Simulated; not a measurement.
The relaxed structure here is a generated cell of TiCo: the first start was made by placing the elements on the sites of a structure type, and the end was not matched to a known phase here, so it may be hypothetical. Known forms of TiCo include space group No. 221.

The end point of a relaxation of TiCo. Space group Pm (No. 6). Method: PBE (plane waves to 420 eV, PAW, scalar-relativistic).

Space group Pm (No. 6); a = 5.008 Å, b = 3.992 Å, c = 8.563 Å, α = γ = 90.00°, β = 101.12°

| atom | site | symmetry | x | y | z |
|---|---|---|---|---|---|
| Ti | 1a | m | 0.0820 | 0.0000 | 0.1751 |
| Ti | 1a | m | 0.9603 | 0.0000 | 0.7627 |
| Ti | 1b | m | 0.6379 | 0.5000 | 0.2772 |
| Ti | 1b | m | 0.4699 | 0.5000 | 0.7835 |
| Ti | 1a | m | 0.5382 | 0.0000 | 0.0184 |
| Ti | 1a | m | 0.3789 | 0.0000 | 0.5138 |
| Co | 1b | m | 0.2751 | 0.5000 | 0.0299 |
| Co | 1b | m | 0.6524 | 0.5000 | 0.5606 |
| Co | 1b | m | 0.8222 | 0.5000 | 0.0302 |
| Co | 1a | m | 0.8750 | 0.0000 | 0.4331 |
| Co | 1b | m | 0.1679 | 0.5000 | 0.3306 |
| Co | 1b | m | 0.1029 | 0.5000 | 0.5891 |

```json
{
  "volume_per_atom": "14.00 Å³",
  "band_gap": "no gap (metallic)",
  "Density of states at the Fermi level": "about 0.94 states/eV/atom (0.05 eV Fermi–Dirac broadening, 10×12×6 k-mesh)",
  "shortest_distances": "Co–Co 2.22 Å; Co–Ti 2.23 Å; Ti–Ti 2.79 Å",
  "k-mesh": "10×12×6"
}
```

Band energies at high-symmetry points (eV from the Fermi level; labels of this space group; no spin-orbit coupling), from −5 eV up to 1.7 eV:

| point | energies |
|---|---|
| Γ | -4.54 -4.07 -3.74 -3.36 -3.24 -3.16 -3.10 -3.01 -2.91 -2.75 -2.61 -2.53 -2.48 -2.43 -2.42 -2.19 -2.16 -1.93 -1.86 -1.83 -1.76 -1.61 -1.52 -1.50 -1.28 -1.15 -1.10 -1.03 -0.98 -0.89 -0.80 -0.76 -0.64 -0.42 -0.32 0.03 0.17 0.31 0.43 0.59 0.84 0.86 1.01 1.15 1.17 1.28 1.53 |
| Z | -4.63 -4.15 -3.90 -3.55 -3.46 -3.46 -3.22 -3.20 -3.03 -2.95 -2.80 -2.79 -2.67 -2.40 -2.34 -2.26 -2.18 -2.01 -1.86 -1.78 -1.72 -1.70 -1.67 -1.49 -1.35 -1.28 -1.25 -1.06 -1.05 -0.85 -0.72 -0.62 -0.55 -0.40 -0.37 -0.31 -0.17 -0.02 0.16 0.21 0.59 0.68 0.80 0.80 0.93 0.95 1.06 1.11 1.12 1.39 1.47 1.51 1.68 |
| D | -4.69 -4.51 -3.73 -3.57 -3.51 -3.40 -3.29 -3.25 -3.18 -2.97 -2.90 -2.86 -2.65 -2.39 -2.29 -2.16 -2.07 -2.00 -1.94 -1.86 -1.70 -1.68 -1.50 -1.42 -1.35 -1.29 -1.28 -1.14 -0.77 -0.71 -0.70 -0.70 -0.62 -0.52 -0.28 -0.12 -0.11 -0.05 0.11 0.15 0.45 0.62 0.80 0.90 0.93 0.97 1.02 1.03 1.07 1.40 1.63 1.65 |
| B | -3.97 -3.90 -3.70 -3.51 -3.17 -3.10 -3.00 -2.96 -2.95 -2.70 -2.57 -2.54 -2.48 -2.41 -2.38 -2.38 -2.31 -1.98 -1.96 -1.89 -1.82 -1.66 -1.51 -1.38 -1.34 -1.05 -1.04 -0.98 -0.98 -0.86 -0.86 -0.67 -0.51 -0.36 -0.15 0.08 0.15 0.25 0.41 0.51 0.56 0.79 0.92 1.10 1.17 1.41 1.48 1.59 1.65 |
| A | -4.75 -4.59 -3.54 -3.15 -3.08 -3.00 -2.94 -2.89 -2.81 -2.79 -2.64 -2.50 -2.46 -2.45 -2.40 -2.34 -2.24 -2.13 -1.99 -1.98 -1.76 -1.71 -1.56 -1.53 -1.43 -1.37 -1.26 -1.21 -1.18 -1.15 -1.12 -0.91 -0.76 -0.57 -0.48 -0.47 -0.32 0.30 0.52 0.61 0.61 0.78 0.92 0.94 1.10 1.10 1.34 1.37 1.52 |
| E | -4.37 -4.05 -3.95 -3.64 -3.53 -3.46 -3.29 -3.28 -3.12 -2.87 -2.85 -2.58 -2.52 -2.40 -2.34 -2.32 -2.26 -2.21 -2.15 -2.02 -2.00 -1.93 -1.84 -1.79 -1.75 -1.62 -1.53 -1.43 -1.40 -1.23 -1.20 -1.09 -1.04 -0.98 -0.81 -0.77 -0.55 -0.34 -0.28 0.03 0.39 0.41 0.64 0.78 0.82 0.86 1.21 1.25 1.33 1.48 1.56 1.69 |
| C2 | -4.34 -4.09 -4.08 -3.70 -3.46 -3.33 -3.27 -3.19 -3.15 -2.90 -2.88 -2.65 -2.53 -2.43 -2.37 -2.28 -2.27 -2.20 -2.02 -2.00 -1.98 -1.90 -1.85 -1.85 -1.73 -1.50 -1.48 -1.44 -1.39 -1.22 -1.19 -1.15 -1.12 -1.02 -0.93 -0.80 -0.45 -0.40 0.05 0.17 0.31 0.34 0.60 0.69 0.81 0.90 1.10 1.22 1.42 1.49 1.53 1.63 1.69 |
| Y2 | -4.57 -4.31 -3.70 -3.26 -3.09 -3.08 -2.95 -2.82 -2.76 -2.70 -2.66 -2.60 -2.51 -2.46 -2.39 -2.31 -2.23 -2.08 -2.02 -1.95 -1.77 -1.76 -1.63 -1.48 -1.41 -1.35 -1.31 -1.21 -1.16 -1.16 -1.14 -0.82 -0.76 -0.61 -0.45 -0.44 -0.36 0.23 0.41 0.64 0.66 0.84 0.90 0.95 1.02 1.07 1.27 1.49 1.56 1.63 |

No spin polarisation in the result. A magnetic state may lie lower.

It was reached from a disturbed copy of a Pm-3m (No. 221) cell (AFLOW prototype AB_cP6_221_c_d (as in NbO)), against which it lies -0.88 eV/atom.
